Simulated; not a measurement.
WS₂:
```
WS2
1.0
    1.58670     0.91608     6.27180
   -1.58670     0.91608     6.27180
    0.00000    -1.83216     6.27180
W S
1 2
Direct
  0.99933   0.99933   0.99933
  0.58310   0.58310   0.58310
  0.74887   0.74887   0.74887
```

Relaxed with r²SCAN+D4. Special points in fractions of this cell's reciprocal vectors: Γ (0.000, 0.000, 0.000); T (0.500, 0.500, 0.500); H2 (0.819, 0.181, 0.500); H0 (0.500, -0.181, 0.181); L (0.500, 0.000, 0.000); S0 (0.340, -0.340, 0.000); S2 (0.660, 0.000, 0.340); F (0.500, 0.000, 0.500).

Problem. List the band energies nearest the valence-band maximum at these points for plane-wave PAW r²SCAN+D4.

Solution. In eV from the valence-band maximum; about four levels below and three above (degenerate sets whole), none deeper than 8.9 eV; points with the same levels are listed once.

```
k                          below                above
--  ----------------------------  -------------------
Γ        -2.46 -2.46 -1.75 -1.15  2.38 2.38 2.63 2.63
T   -3.75 -3.75 -2.43 -2.43 0.00  2.45 2.45 2.52 2.52
H2       -4.81 -4.19 -3.16 -0.72       1.30 2.82 3.71
L        -4.35 -2.70 -2.02 -1.74       2.38 2.73 3.90
S0       -4.82 -4.14 -3.19 -0.69       1.27 2.82 3.69
F        -4.29 -3.23 -2.17 -1.59       2.34 2.86 3.49
```

Space group R3m. The workflow started from a Materials Project entry (that database holds measured and hypothetical structures alike); the Crystallography Open Database files this formula in space group No. 160, but the cells were not matched. It is not the phase usual at ambient conditions (space group No. 194). The r²SCAN+D4 relaxation kept the symmetry of its start; whether a distortion lowers the energy is not shown. No spin polarisation was allowed. Spin–orbit coupling is left out wherever it is not named.

Potentials: the later of the program's two PAW sets.
